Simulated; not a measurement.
Input file for the program:

Input:
```yaml
crystal:
  lattice:
    - [-3.2514331347, 3.2514331347, 5.9082128389]
    - [3.2514331347, -3.2514331347, 5.9082128389]
    - [3.2514331347, 3.2514331347, -5.9082128389]
  atoms:
    - { symbol: Ta, position: [0.0143588818, 0.1851104624, 0.5] }
    - { symbol: Ta, position: [0.9856411182, 0.8148895376, 0.5] }
    - { symbol: Ta, position: [0.1851104624, 0.6851104624, 0.1707515807] }
    - { symbol: Ta, position: [0.8148895376, 0.3148895376, 0.8292484193] }
    - { symbol: Ta, position: [0.6851104624, 0.5143588818, 0.5] }
    - { symbol: Ta, position: [0.3148895376, 0.4856411182, 0.5] }
    - { symbol: Ta, position: [0.5143588818, 0.0143588818, 0.8292484193] }
    - { symbol: Ta, position: [0.4856411182, 0.9856411182, 0.1707515807] }
    - { symbol: Ta, position: [0.5, 0.5, 0.0] }
    - { symbol: Ta, position: [0.0, 0.0, 0.0] }
    - { symbol: Si, position: [0.1301902852, 0.6301902852, 0.7603805704] }
    - { symbol: Si, position: [0.8698097148, 0.3698097148, 0.2396194296] }
    - { symbol: Si, position: [0.6301902852, 0.8698097148, 0.5] }
    - { symbol: Si, position: [0.3698097148, 0.1301902852, 0.5] }
    - { symbol: Si, position: [0.75, 0.75, 0.0] }
    - { symbol: Si, position: [0.25, 0.25, 0.0] }
kpoints:
  mp_grid: { grid: [9, 9, 9] }
basis: { xc_grid: 2 }
hamiltonian:
  xc: pbesol
  pseudopotentials: { kind: paw }
scf:
  occupations: { method: gaussian, width: 0.05 }
relax:
  f_tol: 0.002
  max_steps: 60
  cell: { stress_tol: 0.015 }
output: { eigenvalues: true }
```

Output (shortened):

```
Pseudopotential: Ta, paw, valence charge 13
Pseudopotential: Si, paw, valence charge 4
Functional definition: PBEsol
Crystal: 16 atoms, lattice volume = 249.842 Å³
Basis set: ecut = 420 eV, 4931 PW (Γ), exchange–correlation on 108×108×108 points (8 copies of the dense FFT grid, shifted against one another)
Bands: 93, of which v1, the nominal top of the filled ones, is band 77 counted from 1 (76 counted from 0)
Symmetry: 16 space group operations
Space group: I4/mcm (ITA 140), of the structure as read, at distance tolerance 6.3e-5 Å
k-points: 75 of 729
SCF iter   1: F=—  HF=-101804.713275 eV  |F-HF|=—  |Δ(HF+E_count)|=         —  Δρ=3.82e-3  dr2=6.11e-2  ethr=1.77e-3  ⟨swp⟩=6.3  Hψ=28913  notcnv=0  defer=7
preconditioner: auto → Kerker (q_TF=auto, 2.517 Å⁻¹)
SCF iter   2: F=—  HF=-101804.703055 eV  |F-HF|=—  |Δ(HF+E_count)|=   1.02e-2  Δρ=2.03e-3  dr2=1.58e-2  ethr=3.97e-5  ⟨swp⟩=2.0  Hψ=9058  notcnv=0  defer=67
SCF iter   3: F=—  HF=-101804.699989 eV  |F-HF|=—  |Δ(HF+E_count)|=   3.07e-3  Δρ=4.59e-4  dr2=1.20e-3  ethr=1.02e-5  ⟨swp⟩=2.0  Hψ=8940  notcnv=0  defer=67
SCF iter   4: F=—  HF=-101804.699762 eV  |F-HF|=—  |Δ(HF+E_count)|=   2.27e-4  Δρ=9.57e-5  dr2=2.19e-5  ethr=7.79e-7  ⟨swp⟩=2.0  Hψ=8956  notcnv=0  defer=67
SCF iter   5: F=—  HF=-101804.699515 eV  |F-HF|=—  |Δ(HF+E_count)|=   2.47e-4  Δρ=2.00e-5  dr2=2.42e-6  ethr=1.42e-8  ⟨swp⟩=2.0  Hψ=9136  notcnv=0  defer=67
SCF iter   6: F=—  HF=-101804.699515 eV  |F-HF|=—  |Δ(HF+E_count)|=   4.39e-7  Δρ=5.39e-6  dr2=1.16e-7  ethr=1.57e-9  ⟨swp⟩=2.0  Hψ=8514  notcnv=0  defer=67
SCF iter   7: F=-101804.699515 eV  HF=-101804.699515 eV  |F-HF|=9.90e-10  |Δ(HF+E_count)|=   3.80e-8  Δρ=8.23e-7  dr2=1.61e-9  ethr=6.49e-11  ⟨swp⟩=10.2  Hψ=28392  notcnv=0
SCF 1 converged in 7 iterations: F = -101804.699515 eV  dr2 = 1.61e-9
relax step   1: F+E_penalty+E_count = -101804.69951484 eV  Δ(F+E_penalty+E_count) = +0.000e0 eV  max|allowed force component| = 1.108e-2 eV/Å  Δτ_max = 0.0000 Å  P = -0.009 GPa  Ω = 249.842 Å³  (7 SCF iters, dr2 threshold 1.00e-7 eV, accepted)
Crystal: 16 atoms, lattice volume = 249.826 Å³
iter 1 solved again at ethr=1.20e-7 eV; its pass at ethr=3.10e-3 eV (dr2=1.85e-4 eV) is discarded
SCF iter   1: F=—  HF=-101804.699785 eV  |F-HF|=—  |Δ(HF+E_count)|=         —  Δρ=1.95e-4  dr2=1.82e-4  ethr=1.20e-7  ⟨swp⟩=2.2  Hψ=26419  notcnv=0
preconditioner: auto → Kerker (q_TF=auto, 2.517 Å⁻¹)
SCF iter   2: F=—  HF=-101804.699753 eV  |F-HF|=—  |Δ(HF+E_count)|=   3.27e-5  Δρ=1.15e-4  dr2=6.43e-5  ethr=1.18e-7  ⟨swp⟩=1.0  Hψ=6976  notcnv=0
SCF iter   3: F=—  HF=-101804.699741 eV  |F-HF|=—  |Δ(HF+E_count)|=   1.20e-5  Δρ=1.69e-5  dr2=2.13e-6  ethr=4.18e-8  ⟨swp⟩=2.0  Hψ=9560  notcnv=0
SCF iter   4: F=—  HF=-101804.699489 eV  |F-HF|=—  |Δ(HF+E_count)|=   2.52e-4  Δρ=7.25e-6  dr2=1.26e-7  ethr=1.38e-9  ⟨swp⟩=2.0  Hψ=9721  notcnv=0
SCF iter   5: F=-101804.699489 eV  HF=-101804.699489 eV  |F-HF|=3.43e-9  |Δ(HF+E_count)|=   3.64e-8  Δρ=9.53e-7  dr2=4.23e-9  ethr=4.98e-12  ⟨swp⟩=4.3  Hψ=30358  notcnv=0
SCF 2 converged in 5 iterations: F = -101804.699489 eV  dr2 = 4.23e-9
relax step   2: F+E_penalty+E_count = -101804.69948873 eV  Δ(F+E_penalty+E_count) = +2.611e-5 eV  max|allowed force component| = 1.209e-2 eV/Å  Δτ_max = 0.0017 Å  P = +0.007 GPa  Ω = 249.826 Å³  energy of the carried Pulay correction = +5.378e-6 eV  (5 SCF …
Crystal: 16 atoms, lattice volume = 249.834 Å³
iter 1 solved again at ethr=3.86e-8 eV; its pass at ethr=3.10e-3 eV (dr2=5.95e-5 eV) is discarded
SCF iter   1: F=—  HF=-101804.699823 eV  |F-HF|=—  |Δ(HF+E_count)|=         —  Δρ=1.16e-4  dr2=5.78e-5  ethr=3.86e-8  ⟨swp⟩=2.1  Hψ=26253  notcnv=0
preconditioner: auto → Kerker (q_TF=auto, 2.517 Å⁻¹)
SCF iter   2: F=—  HF=-101804.699820 eV  |F-HF|=—  |Δ(HF+E_count)|=   3.20e-6  Δρ=6.89e-5  dr2=2.16e-5  ethr=3.75e-8  ⟨swp⟩=1.0  Hψ=6975  notcnv=0
SCF iter   3: F=—  HF=-101804.699810 eV  |F-HF|=—  |Δ(HF+E_count)|=   9.86e-6  Δρ=8.68e-6  dr2=4.13e-7  ethr=1.40e-8  ⟨swp⟩=2.0  Hψ=9443  notcnv=0
SCF iter   4: F=—  HF=-101804.699563 eV  |F-HF|=—  |Δ(HF+E_count)|=   2.48e-4  Δρ=4.16e-6  dr2=3.85e-8  ethr=2.68e-10  ⟨swp⟩=2.0  Hψ=9767  notcnv=0
SCF iter   5: F=—  HF=-101804.699563 eV  |F-HF|=—  |Δ(HF+E_count)|=   1.15e-8  Δρ=5.77e-7  dr2=1.71e-9  ethr=2.50e-11  ⟨swp⟩=2.0  Hψ=9188  notcnv=0
SCF iter   6: F=—  HF=-101804.699563 eV  |F-HF|=—  |Δ(HF+E_count)|=  3.35e-10  Δρ=1.26e-7  dr2=5.31e-11  ethr=1.11e-12  ⟨swp⟩=2.1  Hψ=9417  notcnv=0
SCF iter   7: F=-101804.699563 eV  HF=-101804.699563 eV  |F-HF|=2.91e-11  |Δ(HF+E_count)|=  5.82e-11  Δρ=1.86e-8  dr2=9.51e-13  ethr=1.00e-12  ⟨swp⟩=6.8  Hψ=31069  notcnv=0
SCF 3 converged in 7 iterations: F = -101804.699563 eV  dr2 = 9.51e-13
relax step   3: F+E_penalty+E_count = -101804.69956268 eV  Δ(F+E_penalty+E_count) = -4.784e-5 eV  max|allowed force component| = 1.603e-3 eV/Å  Δτ_max = 0.0007 Å  P = -0.001 GPa  Ω = 249.834 Å³  energy of the carried Pulay correction = +2.635e-6 eV  (7 SCF iters, accepted)
Crystal: 16 atoms, lattice volume = 249.834 Å³
iter 1 solved again at ethr=1.81e-7 eV; its pass at ethr=3.10e-3 eV (dr2=2.79e-4 eV) is discarded
SCF iter   1: F=—  HF=-101804.699806 eV  |F-HF|=—  |Δ(HF+E_count)|=         —  Δρ=6.58e-7  dr2=1.11e-9  ethr=1.81e-7  ⟨swp⟩=3.7  Hψ=46250  notcnv=0
preconditioner: auto → Kerker (q_TF=auto, 2.517 Å⁻¹)
SCF iter   2: F=—  HF=-101804.699561 eV  |F-HF|=—  |Δ(HF+E_count)|=   2.45e-4  Δρ=2.93e-7  dr2=2.22e-10  ethr=1.00e-12  ⟨swp⟩=4.2  Hψ=21423  notcnv=0
SCF iter   3: F=—  HF=-101804.699561 eV  |F-HF|=—  |Δ(HF+E_count)|=  5.82e-11  Δρ=1.96e-7  dr2=8.94e-11  ethr=1.00e-12  ⟨swp⟩=1.0  Hψ=6975  notcnv=0
SCF iter   4: F=—  HF=-101804.699561 eV  |F-HF|=—  |Δ(HF+E_count)|=  2.91e-11  Δρ=1.06e-7  dr2=3.01e-11  ethr=1.00e-12  ⟨swp⟩=1.0  Hψ=6975  notcnv=0
SCF iter   5: F=-101804.699561 eV  HF=-101804.699561 eV  |F-HF|=2.91e-11  |Δ(HF+E_count)|=  4.37e-11  Δρ=5.73e-8  dr2=9.46e-12  ethr=1.00e-12  ⟨swp⟩=6.6  Hψ=29030  notcnv=0
SCF 4 converged in 5 iterations: F = -101804.699561 eV  dr2 = 9.46e-12
relax step   4: F+E_penalty+E_count = -101804.69956116 eV  Δ(F+E_penalty+E_count) = +1.522e-6 eV  max|allowed force component| = 1.603e-3 eV/Å  Δτ_max = 0.0000 Å  P = -0.001 GPa  Ω = 249.834 Å³  stress off target by 2.51e-3 GPa  SCF on the basis re-selected …
basis re-selected at this cell: Δ(F+E_penalty+E_count) = +1.522e-6 eV, ΔP =  0.000 GPa vs the last step
the relaxation is at rest under the 16 symmetry operations that the run kept from its start: a minimum is not shown …
SCF converged after 5 iterations
Stability not checked: this state was not tested for a lower state beside it, because too few of the mixer's solves of this state at the end of the SCF gave a …
Free energy (F): -101804.699561 eV
Harris-Foulkes:  -101804.699561 eV  (|F-HF|=2.91e-11)
Internal energy: -101804.692790 eV  (E = F + TS)
E sigma→0 (E₀):  -101804.696176 eV
Entropy (-TS):   -0.006771 eV (-0.423 meV/atom)
Fermi energy:    17.629867 eV
--- Per-component energies (eV) ---
  E_band       = -1016.519342
  E_kinetic    = 3936.582292
  E_local      = -6336.596135  (includes V_loc(G=0)·N_el)
  E_nonlocal   = 327.845100
  E_hartree    = 2285.508224
  E_xc         = -2516.557992
  E_vxc        = -2343.209498  (∫ρ·V_xc dr)
  E_paw        = -85722.444336  (= ΣΔE_a)
  E_vpaw       = -1172.159145  (= ΣTr[D̂ρ^β])
  E_aug_tail   = 0.001438  (compensation charges beyond the density's cutoff)
  E_ewald      = -13781.357210
  E_core_change = 2.325829  (= ΣΔE_core)
  E_smearing   = -0.006771  (= −TS)
  E_closure    = 0.000000  (closes the sum)
  Σ components = -101804.699561   (vs F -101804.699561, Δ=0.00e0)
  [band-id]    e_kinetic+e_local+e_nonlocal+2·e_hartree+e_vxc+e_vpaw+e_augmentation_tail = -1016.519501   (vs E_band -1016.519342, Δ=-1.59e-4)
--- Forces (eV/Å), atoms counted from 1 ---
  atom   1  Ta    -0.00001861     0.00001861     0.00007328
  atom   2  Ta     0.00001861    -0.00001861    -0.00007328
  atom   3  Ta    -0.00001861    -0.00001861     0.00007328
  atom   4  Ta     0.00001861     0.00001861    -0.00007328
  atom   5  Ta     0.00001861    -0.00001861     0.00007328
  atom   6  Ta    -0.00001861     0.00001861    -0.00007328
  atom   7  Ta     0.00001861     0.00001861     0.00007328
  atom   8  Ta    -0.00001861    -0.00001861    -0.00007328
  atom   9  Ta     0.00000000     0.00000000     0.00000000
  atom  10  Ta     0.00000000     0.00000000     0.00000000
  atom  11  Si     0.00160253     0.00160253     0.00000000
  atom  12  Si    -0.00160253    -0.00160253     0.00000000
  atom  13  Si    -0.00160253     0.00160253     0.00000000
  atom  14  Si     0.00160253    -0.00160253     0.00000000
  atom  15  Si     0.00000000     0.00000000     0.00000000
  atom  16  Si     0.00000000     0.00000000     0.00000000
  max |Σ_I F_I| component: 5.64e-18 eV/Å
--- Stress (GPa, compression-positive) ---
       -0.002082       0.000000       0.000000
        0.000000      -0.002082       0.000000
        0.000000       0.000000       0.002508
  P = ⅓ Tr σ = -0.0006 GPa (-0.006 kbar)
--- Band table (eV; the first three rows and the last of 75) ---
  k-point 0: bands = ["-50.3084", "-50.2851", "-50.2819", "-50.2819", "-50.2674", "-50.2640", "-50.2550", "-50.2550", "-49.9797", "-49.9775", "-17.1637", "-17.1376", "-17.1044", "-17.0817", "-17.0817", "-17.0327", "-17.0173", "-17.0173", "-16.9159", …
  k-point 1: bands = ["-50.3072", "-50.2851", "-50.2844", "-50.2819", "-50.2660", "-50.2630", "-50.2560", "-50.2551", "-49.9796", "-49.9776", "-17.1585", "-17.1454", "-17.0957", "-17.0745", "-17.0619", "-17.0490", "-17.0162", "-17.0113", "-16.9458", …
  k-point 2: bands = ["-50.3042", "-50.2889", "-50.2850", "-50.2819", "-50.2650", "-50.2593", "-50.2588", "-50.2555", "-49.9792", "-49.9779", "-17.1571", "-17.1365", "-17.0761", "-17.0719", "-17.0554", "-17.0366", "-17.0120", "-16.9998", "-16.9689", …
  k-point 74: bands = ["-50.3040", "-50.2847", "-50.2836", "-50.2835", "-50.2678", "-50.2677", "-50.2538", "-50.2537", "-49.9797", "-49.9772", "-17.1298", "-17.1213", "-17.1148", "-17.0938", "-17.0571", "-17.0035", "-16.9930", "-16.9834", "-16.9818", …
--- Relaxed structure (3 steps of the walk, 2 accepted, 1 SCFs on fresh bases) ---
  F+E_penalty+E_count = -101804.69956116 eV   max|allowed force component| = 1.603e-3 eV/Å   (the final SCF, on the basis selected at the relaxed cell)
  cell:  # Å, volume = 249.8343 Å³
    - [-3.2515348940089592, 3.2515348940089592, 5.90765614643054]
    - [3.2515348940089592, -3.2515348940089592, 5.90765614643054]
    - [3.2515348940089592, 3.2515348940089592, -5.90765614643054]
  atoms:
    - { symbol: Ta, position: [0.014435158025509237, 0.18504551742049075, 0.5] }
    - { symbol: Ta, position: [0.9855648419744909, 0.8149544825795094, 0.5] }
    - { symbol: Ta, position: [0.18504551742049077, 0.6850455174204908, 0.1706103593949815] }
    - { symbol: Ta, position: [0.8149544825795092, 0.3149544825795092, 0.8293896406050184] }
    - { symbol: Ta, position: [0.6850455174204906, 0.5144351580255091, 0.5] }
    - { symbol: Ta, position: [0.3149544825795093, 0.4855648419744908, 0.5] }
    - { symbol: Ta, position: [0.5144351580255091, 0.014435158025509182, 0.8293896406050184] }
    - { symbol: Ta, position: [0.4855648419744908, 0.9855648419744908, 0.1706103593949815] }
    - { symbol: Ta, position: [0.49999999999999994, 0.49999999999999994, 0.0] }
    - { symbol: Ta, position: [0.0, 0.0, 0.0] }
    - { symbol: Si, position: [0.13022169558709917, 0.6302216955870992, 0.7604433911741983] }
    - { symbol: Si, position: [0.8697783044129008, 0.36977830441290077, 0.23955660882580165] }
    - { symbol: Si, position: [0.6302216955870991, 0.8697783044129007, 0.5] }
    - { symbol: Si, position: [0.3697783044129009, 0.1302216955870992, 0.5] }
    - { symbol: Si, position: [0.7499999999999999, 0.7499999999999999, 0.0] }
    - { symbol: Si, position: [0.24999999999999997, 0.24999999999999997, 0.0] }
```

Cost: around 10 core-minutes (rough) on shared cores.

The workflow started from a Materials Project entry (that database holds measured and hypothetical structures alike); the Crystallography Open Database files this formula in space group No. 140, but the cells were not matched. Its standing as an ambient phase is unchecked. The PBEsol relaxation kept the symmetry of its start; whether a distortion lowers the energy is not shown. No spin polarisation was allowed. Scalar-relativistic: spin–orbit coupling is off unless named, which matters more the heavier the elements.

Potentials: the later of the program's two PAW sets.

The program is a plane-wave DFT code.
